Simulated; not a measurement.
Input:

Input:
```yaml
crystal:
  lattice:
    - [0.0, 1.7658820169, 1.7658820169]
    - [1.7658820169, 0.0, 1.7658820169]
    - [1.7658820169, 1.7658820169, 0.0]
  atoms:
    - { symbol: C, position: [0.0, 0.0, 0.0] }
    - { symbol: C, position: [0.25, 0.25, 0.25] }
kpoints:
  mp_grid: { grid: [13, 13, 13] }
basis: { xc_grid: 2 }
hamiltonian:
  xc: lda
  pseudopotentials: { kind: paw }
scf:
  occupations: { method: gaussian, width: 0.01 }
relax:
  f_tol: 0.01
  max_steps: 60
  cell: { stress_tol: 0.03 }
output: { eigenvalues: true }
```

Output (shortened):

```
Pseudopotential: C, paw, valence charge 4
Functional definition: SPW92
Crystal: 2 atoms, lattice volume = 11.013 Å³
Basis set: ecut = 420 eV, 181 PW (Γ), exchange–correlation on 36×36×36 points (8 copies of the dense FFT grid, shifted against one another)
Bands: 8, of which v1, the nominal top of the filled ones, is band 4 counted from 1 (3 counted from 0)
Symmetry: 48 space group operations
Space group: Fd-3m (ITA 227), of the structure as read, at distance tolerance 2.2e-5 Å
k-points: 84 of 2197
SCF iter   1: F=—  HF=-485.985914 eV  |F-HF|=—  |Δ(HF+E_count)|=         —  Δρ=7.50e-3  dr2=2.31e-3  ethr=1.77e-3  ⟨swp⟩=5.3  Hψ=4454  notcnv=0
preconditioner: auto → none
SCF iter   2: F=—  HF=-485.985368 eV  |F-HF|=—  |Δ(HF+E_count)|=   5.47e-4  Δρ=3.53e-3  dr2=5.00e-4  ethr=2.89e-5  ⟨swp⟩=1.2  Hψ=1373  notcnv=0
SCF iter   3: F=—  HF=-485.985231 eV  |F-HF|=—  |Δ(HF+E_count)|=   1.37e-4  Δρ=1.01e-4  dr2=8.73e-7  ethr=6.25e-6  ⟨swp⟩=2.0  Hψ=928  notcnv=0
SCF iter   4: F=—  HF=-485.985231 eV  |F-HF|=—  |Δ(HF+E_count)|=   8.49e-8  Δρ=3.54e-5  dr2=8.92e-8  ethr=1.09e-8  ⟨swp⟩=2.8  Hψ=1010  notcnv=0
iter 5 did not close the SCF: its close was put off for the readings that it lacked (scf_convergence_deferred on its scf_iter line)
SCF iter   5: F=-485.985231 eV  HF=-485.985231 eV  |F-HF|=7.47e-9  |Δ(HF+E_count)|=   1.59e-8  Δρ=1.16e-5  dr2=1.24e-8  ethr=1.11e-9  ⟨swp⟩=2.0  Hψ=1008  notcnv=0
SCF iter   6: F=-485.985231 eV  HF=-485.985231 eV  |F-HF|=3.43e-11  |Δ(HF+E_count)|=   5.42e-9  Δρ=1.03e-6  dr2=6.16e-11  ethr=1.55e-10  ⟨swp⟩=1.1  Hψ=2048  notcnv=0
SCF 1 converged in 6 iterations: F = -485.985231 eV  dr2 = 6.16e-11
relax step   1: F+E_penalty+E_count = -485.98523111 eV  Δ(F+E_penalty+E_count) = +0.000e0 eV  max|allowed force component| = 1.850e-17 eV/Å  Δτ_max = 0.0000 Å  P = -0.018 GPa  Ω = 11.013 Å³  (6 SCF iters, dr2 threshold 1.00e-7 eV, accepted)
Crystal: 2 atoms, lattice volume = 11.013 Å³
iter 1 solved again at ethr=1.84e-8 eV; its pass at ethr=3.10e-3 eV (dr2=1.47e-6 eV) is discarded
SCF iter   1: F=—  HF=-485.985231 eV  |F-HF|=—  |Δ(HF+E_count)|=         —  Δρ=1.01e-6  dr2=6.37e-11  ethr=1.84e-8  ⟨swp⟩=3.4  Hψ=6571  notcnv=0
preconditioner: auto → none
SCF iter   2: F=—  HF=-485.985231 eV  |F-HF|=—  |Δ(HF+E_count)|=  3.92e-10  Δρ=4.56e-7  dr2=9.59e-12  ethr=1.00e-12  ⟨swp⟩=2.3  Hψ=1000  notcnv=0
iter 3 did not close the SCF: its close was put off for the readings that it lacked (scf_convergence_deferred on its scf_iter line)
SCF iter   3: F=-485.985231 eV  HF=-485.985231 eV  |F-HF|=1.14e-13  |Δ(HF+E_count)|=  3.58e-12  Δρ=3.56e-8  dr2=4.03e-14  ethr=1.00e-12  ⟨swp⟩=1.0  Hψ=672  notcnv=0
iter 4 did not close the SCF: its close was put off for the readings that it lacked (scf_convergence_deferred on its scf_iter line)
SCF iter   4: F=-485.985231 eV  HF=-485.985231 eV  |F-HF|=0.00e0  |Δ(HF+E_count)|=  2.27e-13  Δρ=6.39e-9  dr2=1.14e-15  ethr=1.00e-12  ⟨swp⟩=1.0  Hψ=672  notcnv=0
iter 5 did not close the SCF: its close was put off for the readings that it lacked (scf_convergence_deferred on its scf_iter line)
SCF iter   5: F=-485.985231 eV  HF=-485.985231 eV  |F-HF|=5.68e-14  |Δ(HF+E_count)|=  1.14e-13  Δρ=8.20e-10  dr2=2.97e-17  ethr=1.00e-12  ⟨swp⟩=1.0  Hψ=672  notcnv=0
iter 6 did not close the SCF: its close was put off for the readings that it lacked (scf_convergence_deferred on its scf_iter line)
SCF iter   6: F=-485.985231 eV  HF=-485.985231 eV  |F-HF|=0.00e0  |Δ(HF+E_count)|=    0.00e0  Δρ=1.87e-10  dr2=1.98e-18  ethr=1.00e-12  ⟨swp⟩=1.0  Hψ=672  notcnv=0
SCF iter   7: F=-485.985231 eV  HF=-485.985231 eV  |F-HF|=2.27e-13  |Δ(HF+E_count)|=  1.14e-13  Δρ=2.35e-11  dr2=0.0  ethr=1.00e-12  ⟨swp⟩=1.0  Hψ=1687  notcnv=0
SCF 2 converged in 7 iterations: F = -485.985231 eV  dr2 = 0.0
relax step   2: F+E_penalty+E_count = -485.98523111 eV  Δ(F+E_penalty+E_count) = -1.296e-11 eV  max|allowed force component| = 4.163e-17 eV/Å  Δτ_max = 0.0000 Å  P = -0.018 GPa  Ω = 11.013 Å³  stress off target by 1.81e-2 GPa  SCF on the basis re-selected at …
basis re-selected at this cell: Δ(F+E_penalty+E_count) = -1.296e-11 eV, ΔP = +0.000 GPa vs the last step
the relaxation is at rest under the 48 symmetry operations that the run kept from its start: a minimum is not shown …
SCF converged after 7 iterations
Stability not checked: this state was not tested for a lower state beside it, because too few of the mixer's solves of this state at the end of the SCF gave a …
Free energy (F): -485.985231 eV
Harris-Foulkes:  -485.985231 eV  (|F-HF|=2.27e-13)
Internal energy: -485.985231 eV  (E = F + TS)
E sigma→0 (E₀):  -485.985231 eV
Fermi energy:    15.693343 eV
--- Per-component energies (eV) ---
  E_band       = 36.059995
  E_kinetic    = 186.502093
  E_local      = -122.221790  (includes V_loc(G=0)·N_el)
  E_nonlocal   = 55.776301
  E_hartree    = 26.159542
  E_xc         = -97.211117
  E_vxc        = -121.032443  (∫ρ·V_xc dr)
  E_paw        = -183.708627  (= ΣΔE_a)
  E_vpaw       = -15.283264  (= ΣTr[D̂ρ^β])
  E_aug_tail   = 0.000017  (compensation charges beyond the density's cutoff)
  E_ewald      = -351.407314
  E_core_change = 0.125665  (= ΣΔE_core)
  E_smearing   =  0.000000  (= −TS)
  E_closure    = 0.000000  (closes the sum)
  Σ components = -485.985231   (vs F -485.985231, Δ=0.00e0)
  [band-id]    e_kinetic+e_local+e_nonlocal+2·e_hartree+e_vxc+e_vpaw+e_augmentation_tail = 36.059995   (vs E_band 36.059995, Δ=6.32e-10)
--- Forces (eV/Å), atoms counted from 1 ---
  atom   1  C      0.00000000     0.00000000     0.00000000
  atom   2  C      0.00000000     0.00000000     0.00000000
  max |Σ_I F_I| component: 3.70e-17 eV/Å
--- Stress (GPa, compression-positive) ---
       -0.018092       0.000000       0.000000
        0.000000      -0.018092       0.000000
        0.000000       0.000000      -0.018092
  P = ⅓ Tr σ = -0.0181 GPa (-0.181 kbar)
--- Band table (eV; the first three rows and the last of 84) ---
  k-point 0: bands = ["-8.1262", "13.6025", "13.6025", "13.6025", "19.2260", "19.2260", "19.2260", "27.7752"]
  k-point 1: bands = ["-7.9593", "12.5183", "13.3130", "13.3130", "19.5988", "19.5988", "19.8843", "27.8690"]
  k-point 2: bands = ["-7.4601", "10.2210", "12.6629", "12.6629", "20.4436", "20.4436", "20.9954", "28.1382"]
  k-point 83: bands = ["0.8215", "2.2926", "4.6581", "5.6608", "23.7344", "23.9381", "26.0871", "27.2791"]
--- Relaxed structure (1 steps of the walk, 1 accepted, 1 SCFs on fresh bases) ---
  F+E_penalty+E_count = -485.98523111 eV   max|allowed force component| = 4.163e-17 eV/Å   (the final SCF, on the basis selected at the relaxed cell)
  cell:  # Å, volume = 11.0132 Å³
    - [0.0, 1.7658820169, 1.7658820169]
    - [1.7658820169, 0.0, 1.7658820169]
    - [1.7658820169, 1.7658820169, 0.0]
  atoms:
    - { symbol: C, position: [0.0, 0.0, 0.0] }
    - { symbol: C, position: [0.25, 0.25, 0.25] }
```

Cost: roughly 1.7 core-seconds on shared cores.

The LDA relaxation kept the symmetry of its start.

Potentials: the later of the program's two PAW sets.

The program is a plane-wave DFT code.
